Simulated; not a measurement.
# Alloying MoS2 with W

These are results of DFT PBEsol, scalar-relativistic, plane waves, PAW, not measurements. Run with 420 eV cutoff, 6×6×4 k-mesh, Gaussian smearing of 0.02 eV, no spin polarisation.

The relaxed crystal:

```yaml
crystal:
  lattice:
    - [0.00000, -5.44396, 0.00000]
    - [4.71460, -2.72198, 0.00000]
    - [0.00000, -1.81465, 6.28506]
  atoms:
    - { symbol: Mo, position: [0.66690, 0.66667, 0.99930] }
    - { symbol: Mo, position: [0.33357, 0.33333, 0.99930] }
    - { symbol: Mo, position: [0.00023, 0.00000, 0.99930] }
    - { symbol: S, position: [0.25092, 0.66667, 0.24725] }
    - { symbol: S, position: [0.91758, 0.33333, 0.24725] }
    - { symbol: S, position: [0.58425, 0.00000, 0.24725] }
    - { symbol: S, position: [0.41618, 0.66667, 0.75145] }
    - { symbol: S, position: [0.08285, 0.33333, 0.75145] }
    - { symbol: S, position: [0.74952, 0.00000, 0.75145] }
```

W takes some of the 3 Mo sites (atoms counted from 1 in the order above); cell and atoms are relaxed within the symmetry of each ordered start. The mixing energy is per mixed site over the two end members in this structure and cell, which needn't be the stable phases, so a gain doesn't show that the mixture is stable. These are small ordered cells, not random alloys. Gaps are Kohn–Sham gaps over the whole zone.

Spin-orbit coupling is left out, which matters for the bands and energies of heavy elements.

Give the relaxed cell with W on sites 1 2.

```yaml
crystal:
  lattice:
    - [0.00000, -5.45067, 0.00000]
    - [4.72041, -2.72533, 0.00000]
    - [0.00000, -1.81689, 6.34405]
  atoms:
    - { symbol: W, position: [0.66690, 0.66667, 0.99930] }
    - { symbol: W, position: [0.33357, 0.33333, 0.99930] }
    - { symbol: Mo, position: [0.00022, 0.00000, 0.99933] }
    - { symbol: S, position: [0.25161, 0.66647, 0.24573] }
    - { symbol: S, position: [0.91808, 0.33353, 0.24573] }
    - { symbol: S, position: [0.58458, 0.00000, 0.24574] }
    - { symbol: S, position: [0.41587, 0.66648, 0.75295] }
    - { symbol: S, position: [0.08235, 0.33352, 0.75295] }
    - { symbol: S, position: [0.74882, 0.00000, 0.75298] }
```
Mixing energy -6.3 meV/site, space group Cm (8).

Cost: 4 runs of about 5.3 core-minutes in all, on Arm Neoverse V2 (shared hosts).